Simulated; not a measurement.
**Na3SmP2: competing structures**

These are results of DFT PBE, scalar-relativistic, plane waves, PAW, and for the lanthanide a 4f-in-core norm-conserving potential, in the program, not measurements. All cells share a 690 eV cutoff and Γ-centred k meshes spaced at most about 0.3 Å⁻¹ (about 0.25 or finer for metals, 2π included). No spin polarisation.

Energies over the elements count from the elements' standard structures at the same level, with no fitted energy shifts. The references include black phosphorus.

All energies are static (0 K, no zero-point motion). Larger cells and other orderings weren't all tried, so the list isn't exhaustive. The reference form of P is held partly by dispersion forces, which this level lacks.

Invented guesses were relaxed alike, and ends that match in structure were merged. ΔE counts from the first row. Coordination counts P atoms around Na and Sm (those within 1.25 times the shortest such distance or 1.15 times the sum of covalent radii, 1.27 where that leaves under three; a plus sign parts nearer from farther groups; the shortest distance is added where it exceeds 1.18 times the sum of covalent radii; a slash parts the counts of unlike sites). The ends were matched against large subsets of the Crystallography Open Database and the Materials Project, so a missing match doesn't prove that a structure is unreported.

```
#           reached from  type and space group  atoms  Å³/atom                            coordination  ΔE (meV/atom)  gap on mesh (eV)  in databases
1  GdB2Rh3 type (P6/mmm)      P6/mmm (No. 191)      6     22.3                              Na 4, Sm 6              0              0.00      no match
2            random cell      P4/mmm (No. 123)      6     39.3                 Na 4/8 from 4.2 Å, Sm 2            295              0.00      no match
3            random cell      P6/mmm (No. 191)      6     27.8                  Na 4, Sm 12 from 4.7 Å            469              0.00      no match
4            random cell      P4/mmm (No. 123)      6     32.6  Na 2/4+8 from 4.1 Å, Sm 4+8 from 4.1 Å           1213              0.00      no match
```

The lowest: Space group P6/mmm (No. 191), hexagonal, a = 5.677 Å, c = 4.793 Å. Around Na lie 4 Na at 2.84 Å, 4 P at 2.90 Å and 4 Sm at 3.71 Å; around Sm lie 6 P at 3.28 Å and 12 Na at 3.71 Å; P is surrounded by 6 Na at 2.90 Å, 3 P at 3.28 Å and 3 Sm at 3.28 Å. Its energy over the elements is −0.15 eV/atom. Whether it is stable depends on the other phases of the system, which aren't compared here. An observed structure of this formula, if there is one, may be missing.

```cif
data_structure
_symmetry_space_group_name_H-M 'P6/mmm'
_symmetry_Int_Tables_number 191
_cell_length_a 5.6768
_cell_length_b 5.6768
_cell_length_c 4.7926
_cell_angle_alpha 90.000
_cell_angle_beta 90.000
_cell_angle_gamma 120.000
_cell_volume 133.76
loop_
_atom_site_label
_atom_site_type_symbol
_atom_site_symmetry_multiplicity
_atom_site_Wyckoff_symbol
_atom_site_fract_x
_atom_site_fract_y
_atom_site_fract_z
_atom_site_occupancy
Na1 Na 3 g 0.50000 0.00000 0.50000 1
Sm1 Sm 1 a 0.00000 0.00000 0.00000 1
P1 P 2 c 0.33333 0.66667 0.00000 1
```

The second: Space group P4/mmm (No. 123), tetragonal, a = 5.700 Å, c = 7.257 Å. Na on a site of symmetry mmm has 2 Na at 2.85 Å and 4 P at 3.04 Å; Na on a site of symmetry 4/mmm has 4 Na at 2.85 Å; Sm is surrounded by 2 P at 2.56 Å, 8 Na at 4.61 Å, 2 P at 4.70 Å and 8 Na at 5.42 Å; P has 1 P at 2.14 Å, 1 Sm at 2.56 Å and 4 Na at 3.04 Å. Counting P atoms around Na and Sm, the first has Na 4, Sm 6 and the second has Na 4/8 from 4.2 Å, Sm 2. The second holds P–P pairs (shortest 2.14 Å); in the first the shortest P–P distance is 3.28 Å. Cells relaxed within their symmetry can be saddle points. Some types were kept out of the candidates beforehand, so the set may lack a known form.

The lanthanide is trivalent by construction, without f bands, f moments or other valences. The reference runs of the other elements, and any phases without the lanthanide, used 420 eV, which shifts energies against them by under 10 meV/atom. The lanthanide's reference is the lowest of its hcp, dhcp and fcc cells.
